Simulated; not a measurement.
Cs$_{2}$GeF$_{6}$ in space group Fm-3m (No. 225; Cs on 8c, Ge on 4a, F on 24e) at seven volumes, PBEsol (plane waves, PAW), atoms relaxed at each in a fixed cubic cell. One row is withheld.

| V (Å³/atom) | P (GPa) | gap on the k-mesh (eV) |
|---|---|---|
| 18.147 | 2.09 | 6.51 |
| 18.745 | 1.25 | 6.46 |
| 19.343 | 0.59 | 6.40 |
| 19.942 | 0.01 | 6.33 |
| 20.540 | -0.43 | 6.27 |
| 21.138 | ? | ? |
| 21.736 | -1.13 | 6.15 |

### Question
Fit the shown pressures and predict the withheld one.

### Answer
Third-order Birch–Murnaghan: P = (3/2)B₀(x^(7/2) − x^(5/2))[1 + (3/4)(B′ − 4)(x − 1)] with x = (V₀/V)^(2/3). Least squares on the six rows gives V₀ = 19.966 Å³/atom, B₀ = 16.78 GPa, B′ = 5.52. At V = 21.138, x = 0.9627 and P = -0.82 GPa. The run itself gave -0.84 GPa.

### Question
Do the same for the gap.

### Answer
A parabola in y = ln(V/V₀) gives E_g = 6.33 + (-2.0)y + (-1)y² eV; at y = 0.0570 that is 6.21 eV. The run gave 6.21 eV.

The first step of the workflow began from a Materials Project structure, measured or hypothetical; the Crystallography Open Database files this formula in space group No. 225, but the cells were not matched. Its standing as an ambient phase is unchecked. Symmetry was held in the PBEsol relaxation; whether a distortion lowers the energy is not shown. Spin–orbit coupling is left out wherever it is not named.

Potentials: the later of the program's two PAW sets.
